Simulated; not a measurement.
CoP:
```cif
data_Co4P4
_chemical_formula_sum 'Co4 P4'
_space_group_name_H-M_alt 'P 1'
_space_group_IT_number 1
_cell_length_a 5.00321
_cell_length_b 3.23229
_cell_length_c 5.46818
_cell_angle_alpha 90.000
_cell_angle_beta 90.000
_cell_angle_gamma 90.000
loop_
_space_group_symop_operation_xyz
  'x, y, z'
loop_
_atom_site_label
_atom_site_type_symbol
_atom_site_fract_x
_atom_site_fract_y
_atom_site_fract_z
_atom_site_occupancy
Co1 Co 0.50166 0.25000 0.69540 1
Co2 Co 0.49834 0.75000 0.30460 1
Co3 Co 0.99834 0.75000 0.19540 1
Co4 Co 0.00166 0.25000 0.80460 1
P1 P 0.69011 0.25000 0.08269 1
P2 P 0.30989 0.75000 0.91731 1
P3 P 0.80989 0.75000 0.58269 1
P4 P 0.19011 0.25000 0.41731 1
```

Relaxed with PBEsol.

Problem. Which orbitals make up the states near the Fermi level in plane-wave PAW PBEsol?

Solution. Within 0.5 eV of the Fermi level: Co 3d 70 %, P 3p 21 %, P 3s 6 %. Projections are on Löwdin-orthogonalised atomic valence shells; empty p or d shells of many metals are not among them.

Problem. Tabulate the density of states.

Solution. States/eV per cell of 8 atoms, in 0.25 eV bins, energy from the Fermi level.

```tsv
E (eV)	total	Co 3d	P 3p	P 3s
-7.85	2.95	0.49	1.99	0.14
-7.60	3.79	0.65	2.58	0.17
-7.35	3.32	0.66	2.16	0.20
-7.10	2.88	0.61	1.79	0.22
-6.85	2.91	0.71	1.74	0.21
-6.60	3.36	0.93	1.92	0.24
-6.35	3.28	0.95	1.86	0.22
-6.10	2.47	0.74	1.40	0.16
-5.85	2.59	0.85	1.41	0.14
-5.60	3.74	1.32	2.01	0.15
-5.35	4.62	1.63	2.54	0.14
-5.10	5.43	2.29	2.71	0.10
-4.85	6.36	3.14	2.84	0.09
-4.60	7.07	3.68	2.96	0.12
-4.35	8.08	4.60	3.03	0.13
-4.10	11.20	6.68	3.90	0.15
-3.85	8.67	5.39	2.79	0.11
-3.60	6.19	4.35	1.51	0.05
-3.35	5.47	4.04	1.10	0.04
-3.10	7.44	6.20	0.80	0.03
-2.85	8.94	7.73	0.71	0.04
-2.60	9.37	8.27	0.64	0.04
-2.35	7.95	7.09	0.46	0.04
-2.10	6.05	5.48	0.29	0.03
-1.85	10.11	9.31	0.38	0.05
-1.60	14.45	13.33	0.54	0.12
-1.35	12.52	11.33	0.74	0.14
-1.10	7.14	6.34	0.51	0.12
-0.85	2.37	1.87	0.36	0.06
-0.60	1.68	1.20	0.34	0.07
-0.35	2.72	2.03	0.49	0.11
-0.10	3.87	2.90	0.66	0.21
0.15	4.19	2.91	0.91	0.28
0.40	4.72	2.98	1.23	0.37
0.65	4.20	2.40	1.28	0.35
0.90	4.22	2.21	1.36	0.44
1.15	5.09	2.49	1.73	0.60
1.40	4.43	1.93	1.71	0.53
1.65	3.37	1.29	1.46	0.40
1.90	3.33	1.23	1.51	0.28
2.15	4.01	1.35	2.00	0.27
2.40	4.97	1.57	2.61	0.32
2.65	4.54	1.30	2.55	0.24
2.90	3.50	0.95	1.99	0.14
3.15	4.35	1.15	2.58	0.12
3.40	3.78	0.95	2.33	0.08
3.65	3.43	0.82	2.22	0.06
3.90	1.49	0.33	0.87	0.02
4.15	0.49	0.08	0.19	0.00
4.40	0.34	0.04	0.06	0.00
4.65	0.81	0.06	0.10	0.02
```

Space group Pnma. The first step of the workflow began from a Materials Project structure, measured or hypothetical; the Crystallography Open Database files this formula in space group No. 62, but the cells were not matched. Its standing as an ambient phase is unchecked. The PBEsol relaxation kept the symmetry of its start; whether a distortion lowers the energy is not shown. No spin polarisation was allowed.

Potentials: the later of the program's two PAW sets.
